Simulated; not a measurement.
# TiO$_{2}$: computed property card

TiO2:
```xyz
12
Lattice="5.9753 0.0000 0.0000 0.0000 3.7714 0.0000 0.0000 0.0000 9.0445" Properties=species:S:1:pos:R:3 pbc="T T T"
Ti     2.9558     0.9428     7.8141
Ti     3.0195     2.8285     1.2305
Ti     0.0318     2.8285     3.2918
Ti     5.9435     0.9428     5.7527
O      2.7936     2.8285     8.2975
O      3.1817     0.9428     0.7471
O      0.1941     0.9428     3.7752
O      5.7813     2.8285     5.2693
O      4.4691     0.9428     6.8675
O      1.5063     2.8285     2.1770
O      4.4939     2.8285     2.3453
O      1.4814     0.9428     6.6993
```

Space group Pnma (No. 62); conventional cell a = 5.975 Å, b = 3.771 Å, c = 9.045 Å, α = 90.00°, β = 90.00°, γ = 90.00°.

Method: PBE in a plane-wave PAW code. Geometry: relaxed at this level of theory. Other levels are named where they apply.

**Cell and energy**

- Volume per atom: 16.99 Å³
- Density: 2.60 g/cm³
- Formation energy from the elements (no fitted shifts): -3025 meV/atom

**Electronic structure**

* **Band gap**: 2.95 eV (indirect)
* **Valence-band maximum**: on the Y–Γ line, 35 % of the way from Y (k = 0.000, 0.323, 0.000 in fractions of the reciprocal vectors)
* **Conduction-band minimum**: at Γ
* **Smallest direct gap on the standard path**: 3.17 eV
* **Electron effective mass**: 1.5, 1.7, 7.2 mₑ (principal values)
* **Hole effective mass**: 1.6, 5.9, 6.8 mₑ (principal values)
* **HSE06 gap on the PBE cell**: 4.53 eV

**Dielectric response**

Electronic dielectric constant ε∞ (DFPT): 4.32 (xx), 4.41 (yy), 4.25 (zz)
Static dielectric constant ε0 (ions relaxed, cell fixed): 11.8 (xx), 20.8 (yy), 12.0 (zz)
Born charges (a third of the trace): Ti +5.42, O -2.73 to -2.69 e

**Phonons**

Highest zone-centre frequency (without LO–TO term): 981 cm^-1
Zone-centre stability: no imaginary mode at Γ
Dynamical stability on the path: stable (no imaginary branch)
Zero-point energy: 70.3 meV/atom
Vibrational entropy at 300 K: 19.3 J/(K·mol of atoms)

**Charges**

* **Bader charges**: Ti +2.24, O -1.17 to -1.07 e

The workflow started from a Materials Project entry (that database holds measured and hypothetical structures alike); the Crystallography Open Database files this formula in space group No. 62, but the cells were not matched. It is not the phase usual at ambient conditions (space group No. 61, 136, 141). The PBE relaxation kept the symmetry of its start. No spin polarisation was allowed. The references are the lowest solids computed at this level, not always the standard phases (solids in place of the gases).

Potentials: the later of the program's two PAW sets.
